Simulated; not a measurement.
**Bi2Te2Pb2S3 under strain — Bi-209 NMR of the central transition**

Cell: an entry of the Crystallography Open Database (COD; perhaps a calculated or model structure), relaxed with PBE at fixed cell and then changed (x and y stretched by 1 %, ions relaxed).

```cif
data_structure
_symmetry_space_group_name_H-M 'P 1'
_symmetry_Int_Tables_number 1
_cell_length_a 4.3031
_cell_length_b 4.3031
_cell_length_c 33.8180
_cell_angle_alpha 90.000
_cell_angle_beta 90.000
_cell_angle_gamma 120.000
_cell_volume 542.31
loop_
_atom_site_label
_atom_site_type_symbol
_atom_site_fract_x
_atom_site_fract_y
_atom_site_fract_z
_atom_site_occupancy
Bi1 Bi 0.33333 0.66667 0.20186 1
Bi2 Bi 0.66667 0.33333 0.79814 1
Bi3 Bi 0.33333 0.66667 0.39857 1
Bi4 Bi 0.66667 0.33333 0.60143 1
Te5 Te 0.33333 0.66667 0.74564 1
Te6 Te 0.66667 0.33333 0.25436 1
Te7 Te 0.00000 0.00000 0.34604 1
Te8 Te 0.00000 0.00000 0.65396 1
Pb9 Pb 0.33333 0.66667 0.89952 1
Pb10 Pb 0.66667 0.33333 0.10048 1
Pb11 Pb 0.00000 0.00000 0.00000 1
Pb12 Pb 0.00000 0.00000 0.50000 1
S13 S 0.00000 0.00000 0.84968 1
S14 S 0.00000 0.00000 0.15032 1
S15 S 0.33333 0.66667 0.05015 1
S16 S 0.66667 0.33333 0.94985 1
S17 S 0.33333 0.66667 0.54997 1
S18 S 0.66667 0.33333 0.45003 1
```

Sites (sets of like atoms) are named by element and the number of their first atom in this list.

The numbers come from a DFT calculation (PBE, plane waves and PAW, scalar-relativistic, 420 eV cutoff, Γ-centred 8×8×1 k-points, Fermi–Dirac smearing 0.02 eV).

Bi-209 has I = 9/2 and Q = -516.0 mb (Pyykkö 2018); at 21.1 T its Larmor frequency is ν₀ = 146.9 MHz (from the bare nuclear moment; shielding lowers the observed one by a per cent or two). Only the quadrupole interaction is simulated: positions count from each site's isotropic chemical shift, and J coupling is left out, as are shift anisotropy and dipolar coupling, which fast spinning averages.

(1) Simulate the second-order pattern (fast magic-angle spinning, Gaussian broadening 0.3 kHz) of site Bi3 (3 S at 3.03 Å, 3 Te at 3.05 Å).

## Answers

(1) The calculation gives C_Q = 19.8 MHz and η = 0.00, so ν_Q = 0.825 MHz and the centre of gravity lies at -25.2 ppm (-3.70 kHz).

```
offset (kHz)  height
      -9.624       0
      -9.341       1
      -9.058       4
      -8.774       5
      -8.491       5
      -8.207       5
      -7.924       5
      -7.641       5
      -7.357       5
      -7.074       6
      -6.790       6
      -6.507       6
      -6.223       6
      -5.940      31
      -5.657      78
      -5.373      54
      -5.090      43
      -4.806      38
      -4.523      36
      -4.240      34
      -3.956      34
      -3.673      33
      -3.389      34
      -3.106      35
      -2.823      37
      -2.539      40
      -2.256      44
      -1.972      52
      -1.689      72
      -1.405     100
      -1.122      23
      -0.839       0
```

An axis of threefold or higher order runs through Bi3, so V_zz lies along it and η is zero.

Spin–orbit coupling is left out, which by the program's warning shifts gradients at and beside heavy atoms such as Bi by some per cent, and by up to a factor of two. Newer work puts Q(²⁰⁹Bi) near −420 mb, which would lower these couplings by about a fifth. With a gap of 0.4 eV on this mesh, the gradients can still move by some per cent as the k-mesh gets denser.

The relaxation (3 steps) took 40 s of wall time (2.5 min of CPU time) and 2.1 GiB at its peak, on 4 threads of Arm Neoverse V1 (aarch64; 8 cores open to the job, memory cap 8.0 GiB, no GPU), a shared host with a load of 0.6 a core.
